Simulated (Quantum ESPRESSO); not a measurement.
**Li2MgBr4 (changed cell): field gradients at the nuclei**

```xyz
7
Lattice="3.9143 -5.5326 0.0000 3.9143 5.5326 0.0000 0.0000 0.0000 3.7875" Properties=species:S:1:pos:R:3 pbc="T T T"
Li     1.9572     2.7663     1.8938
Li     1.9572    -2.7663     1.8938
Mg     0.0000     0.0000     0.0000
Br     1.8843     0.0000     1.8938
Br     5.9444     0.0000     1.8938
Br     3.9143    -2.8454     0.0000
Br     3.9143     2.8454     0.0000
```
The cell was made here from a computed Materials Project entry: strained by -2 % along the third axis of the standard frame and by +1 % across it, atoms relaxed (PBE without dispersion, pw.x of a modified build of Quantum ESPRESSO, symmetry kept). The parent is Li2MgBr4 in Cmmm; whether this form has been observed was not checked. Stability against distortions was not tested.

Computed: field gradients by PBE PAW (JTH datasets; density from pw.x of Quantum ESPRESSO, gradients reconstructed from it by a script), 20 Ha, k-mesh 4×4×6 through Γ.

```
site              site symmetry  Vzz (10²¹ V/m²)   η_Q        ∣C_Q∣ (MHz)
----------------  -------------  ---------------  ----  -----------------
Li (atoms 1, 2)             2/m        under 0.2     –   under 0.19 (⁷Li)
Mg (atom 3)                 mmm        under 0.2     –  under 0.94 (²⁵Mg)
Br1 (atoms 4, 5)            2mm            -1.53  0.94        11.6 (⁷⁹Br)
Br2 (atoms 6, 7)            m2m            -2.11  0.21        16.0 (⁷⁹Br)
```

Quadrupole moments taken as inputs (sizes, barn, from the tables of PySCF and pymatgen): ⁷Li 0.0401, ²⁵Mg 0.199, ⁷⁹Br 0.313.

Principal values are ordered |Vxx| ≤ |Vyy| ≤ |Vzz|, η = (Vxx − Vyy)/Vzz, and C_Q = eQVzz/h is given by its size. Cores are frozen. Against all-electron runs on small test molecules, this scheme's |Vzz| missed by −5 % on Br. Where η passes 0.9 the sign of Vzz means little.
